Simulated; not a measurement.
BeSnN₂:
```xyz
4
Lattice="1.6455 0.9500 5.2547 -1.6455 0.9500 5.2547 0.0000 -1.9001 5.2547" Properties=species:S:1:pos:R:3 pbc="T T T"
Sn     0.0000     0.0000     7.8821
Be     0.0000     0.0000     0.0000
N      0.0000     0.0000    14.2348
N      0.0000     0.0000     1.5294
```

Relaxed with PBEsol. Plane-wave PAW PBEsol gives a gap of 1.32 eV.

Question: What gap does HSE06 give on the same cell (PAW)?

Answer: 2.40 eV, 1.08 eV more. The hybrid was solved on a coarser mesh and at special points; its gap is the smallest among all of these.

```csv
k,v1 PBEsol,c1 PBEsol,v1 HSE06,c1 HSE06
Γ,-0.21,1.32,-0.23,2.40
T,-0.65,3.45,(withheld),(withheld)
L,-0.74,1.84,-0.80,3.00
F,-0.03,4.03,(withheld),(withheld)
S0,-1.34,3.82,(withheld),(withheld)
H0,-1.31,4.04,(withheld),(withheld)
```

Question: Top valence (v1) and lowest conduction level (c1) in eV from each method's valence maximum (which need not be a listed point): supply the withheld HSE06 values.

Answer: 
- F, v1 HSE06: -0.04
- F, c1 HSE06: 5.33
- S0, v1 HSE06: -1.51
- S0, c1 HSE06: 5.09
- T, v1 HSE06: -0.70
- T, c1 HSE06: 4.59
- H0, v1 HSE06: -1.49
- H0, c1 HSE06: 5.33

Cost on shared cores: the PBEsol run (SCF on a 10×10×10 mesh, then bands and DOS) about 29 core-seconds (a rough figure), the HSE06 run (SCF on 7×7×7, then a few points) very roughly 5 core-minutes; the tasks are unlike.

Space group R-3m. The start of the workflow was typed in or built on a structure type; neither database checked (COD, Materials Project) lists it. Whether it is the stable phase at ambient conditions was not checked. The cell was relaxed with PBEsol under the symmetry of its start; of distortions, only those at the zone centre were tested. Scalar-relativistic: spin–orbit coupling is off unless named, which matters more the heavier the elements.

Potentials: the earlier of the program's two PAW sets. The files were generated under PBE; for other functionals the program regenerates the frozen cores, and for LDA and PBEsol the local potential too.
